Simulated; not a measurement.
## MgCdTeS: balancing the decomposition

The calculation used DFT PBE, scalar-relativistic, plane waves, PAW. Settings: cutoff 420 eV, Γ-centred meshes spaced at most about 0.3 Å⁻¹ (2π included), Gaussian smearing. No spin polarisation.

Energies over the elements count from the elements' standard structures at the same level, with no fitted energy shifts.

Temperature and zero-point effects are left out. Weakly bound directions are ill-defined at this level, which has no dispersion term (MgCdTeS P4/nmm). Spin–orbit coupling, which can matter for Te, is left out. The reference forms of S and Te are held partly by dispersion forces, which this level lacks.

A trial structure of MgCdTeS (reached from: LuNiBC type (P4/nmm); relaxed: space group P4/nmm (No. 129), a = 4.090 Å, c = 15.292 Å) has a formation energy of -0.559 eV/atom. At its composition the lowest mixture among the elements and 23 reference phases computed alike (others may be missing) consists of these:

```
       phase         source  ΔE_f (eV/atom)
CdTe (F-43m)            COD          -0.464
 MgS (Fm-3m)  textbook type          -1.444
```

Q: Write the balanced decomposition and find its energy per atom, per formula unit and per mole of formula units.

A: Balancing Mg, Cd, Te and S gives MgCdTeS → CdTe + MgS. The left side holds 4 atoms, and the products take 2/4 (CdTe) and 2/4 (MgS) of them. The mixture therefore lies at 2/4 × (-0.464) + 2/4 × (-1.444) = -0.954 eV/atom. The reaction energy is -0.954 − (-0.559) = -0.395 eV/atom. Times 4 atoms that is -1.580 eV per MgCdTeS, and times 96.485 it is -152 kJ per mole of MgCdTeS. Decomposition is downhill, so the trial structure is unstable against this mixture.
